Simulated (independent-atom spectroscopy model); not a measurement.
Model calculation of the refractive index n = 1 − δ + i β from Henke atomic scattering factors, independent atoms; the tables cover 30 eV to 30 keV.

The intended calculation: KRb₂ScCl₆, density 2.348 g/cm³, photon energy 1740 eV.

Q: The run returned δ = 1.240e-05 and β = 1.096e-06. What was wrong with the input?

A: The density was typed ten times too small, and δ and β scale with it. The sound input gives δ = 1.240e-04 and β = 1.096e-05. The typed input was:

```yaml
formula: KRb2ScCl6
density: 0.2348   # g/cm3
photon_energy: 1740   # eV
```
